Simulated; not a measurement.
NaSnN:
```
CELL_PARAMETERS angstrom
      3.33150     0.00000     0.00000
     -1.66575     2.88516     0.00000
      0.00000     0.00000    10.88102
ATOMIC_POSITIONS crystal
  Sn 0.00000 0.00000 0.00114
  Sn 0.00000 0.00000 0.50114
  Na 0.33333 0.66667 0.24440
  Na 0.66667 0.33333 0.74440
  N  0.66667 0.33333 0.09910
  N  0.33333 0.66667 0.59910
```

Cartesian axes are those of the cell as given.

Give the proper piezoelectric stress tensor with relaxed ions from DFT-r²SCAN with PAW potentials.

In C/m², rows x, y, z, Voigt columns; mesh uncertainty up to 0.01.
```
 0.00   0.00   0.00   0.00  -0.44   0.00
 0.00   0.00   0.00  -0.44   0.00   0.00
-0.10  -0.10  -0.36   0.00   0.00   0.00
```

The elastic tensor of the same run (GPa):

```json
[
 {"": "1", "1": "166", "2": "39.6", "3": "14.6", "4": "0.0", "5": "0.0", "6": "0.0"},
 {"": "2", "1": "39.6", "2": "166", "3": "14.6", "4": "0.0", "5": "0.0", "6": "0.0"},
 {"": "3", "1": "14.6", "2": "14.6", "3": "92.9", "4": "0.0", "5": "0.0", "6": "0.0"},
 {"": "4", "1": "0.0", "2": "0.0", "3": "0.0", "4": "17.0", "5": "0.0", "6": "0.0"},
 {"": "5", "1": "0.0", "2": "0.0", "3": "0.0", "4": "0.0", "5": "17.0", "6": "0.0"},
 {"": "6", "1": "0.0", "2": "0.0", "3": "0.0", "4": "0.0", "5": "0.0", "6": "63.4"}
]
```

Convert to strain constants d = e·S.

In pC/N:
```
  0.0    0.0    0.0    0.0  -26.0    0.0
  0.0    0.0    0.0  -26.0    0.0    0.0
 -0.2   -0.2   -3.8    0.0    0.0    0.0
```

Space group P6_3mc. The workflow started from an entry of the Crystallography Open Database (COD, 220 K). Its standing as an ambient phase is unchecked. Symmetry was held in the r²SCAN relaxation; its stability against distortions is not shown here. Scalar-relativistic: spin–orbit coupling is off unless named, which matters more the heavier the elements.

Potentials: the later of the program's two PAW sets.
